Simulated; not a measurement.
How far is this La2SbAs3 from the hull?

Computed with DFT PBE, scalar-relativistic, plane waves, PAW. Settings: cutoff 420 eV, Γ-centred meshes spaced at most about 0.3 Å⁻¹, and about 0.25 Å⁻¹ or finer for metals (2π included), Gaussian smearing. No spin polarisation.

Energies over the elements count from the elements' standard structures at the same level, with no fitted energy shifts.

These are static total energies at zero pressure. These runs have no spin–orbit coupling, which can matter for Sb. The reference form of As is held partly by dispersion forces, which this level lacks.

The competitors are the elements and 7 reference phases of this chemical system (from databases or known types: La2Sb, La4Sb3, LaAs, LaAs2, LaSb, LaSb2, SbAs), relaxed at the same level; other known phases may be missing.

The candidate was reached from: Ce2CuSi3 type (P-6m2).

```cif
data_structure
_symmetry_space_group_name_H-M 'P-6m2'
_symmetry_Int_Tables_number 187
_cell_length_a 4.7090
_cell_length_b 4.7090
_cell_length_c 8.2066
_cell_angle_alpha 90.000
_cell_angle_beta 90.000
_cell_angle_gamma 120.000
_cell_volume 157.60
loop_
_atom_site_label
_atom_site_type_symbol
_atom_site_symmetry_multiplicity
_atom_site_Wyckoff_symbol
_atom_site_fract_x
_atom_site_fract_y
_atom_site_fract_z
_atom_site_occupancy
La1 La 2 h 0.33333 0.66667 0.76437 1
Sb1 Sb 1 f 0.66667 0.33333 0.50000 1
As1 As 1 e 0.66667 0.33333 0.00000 1
As2 As 1 b 0.00000 0.00000 0.50000 1
As3 As 1 a 0.00000 0.00000 0.00000 1
```

**Question.** Into what would it decompose?

**Answer.** Its formation energy is -0.784 eV/atom. The lowest competing mixture at this composition is this:

```
phase      space group             source  share of atoms  ΔE_f (eV/atom)
   Sb                -            element          0.1667         -0.0015
LaAs2  P2_1/c (No. 14)  Materials Project          0.5000          -1.059
 LaAs  Fm-3m (No. 225)  Materials Project          0.3333          -1.566
```

The lowest database cell of Sb (-0.0015) lies slightly below the reference, hence the non-zero entry.

The mixture lies at -1.052 eV/atom, and the candidate lies 0.27 eV/atom above it. The candidate matches no cell in the subsets of the Crystallography Open Database and the Materials Project at hand. The margin is far too high for a likely synthesis.
